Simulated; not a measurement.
Nb₂OSTe:
```xyz
5
Lattice="4.0897 0.0000 0.0000 0.0000 4.0897 0.0000 0.0000 0.0000 34.0000" Properties=species:S:1:pos:R:3 pbc="T T F"
O      0.0000     0.0000    16.2411
Nb     2.0448     0.0000    16.7897
Nb     0.0000     2.0448    16.7897
Te     2.0448     2.0448    18.8155
S      2.0448     2.0448    15.1845
```
The layer is periodic in x and y and isolated along z.

Relaxed with PBE.

**Question.** Decompose the optical modes at Γ and say which are infrared and Raman allowed.

**Answer.** Point group 4mm: 3A1 + B1 + 4E. Infrared: A1, E. Raman: A1, B1, E.

**Question.** Assign frequencies (DFPT, plane-wave PAW PBE).

**Answer.** E 111, B1 171, A1 193, E 199, E 220, A1 236, A1 377, E 490 cm⁻¹.

Space group P4mm (V2Se2O-type). The layer was typed in or built on a layer type; whether it exists free-standing was not checked. The cell was relaxed with PBE under the symmetry of its start; its stability against distortions is not shown here. The workflow began spin-polarised and lost its moments. As this level gives no gap, phonon frequencies hold no LO–TO term and depend on the k-mesh and smearing (Fermi–Dirac, 0.1 eV here). Spin–orbit coupling is left out wherever it is not named.

Potentials: the later of the program's two PAW sets.
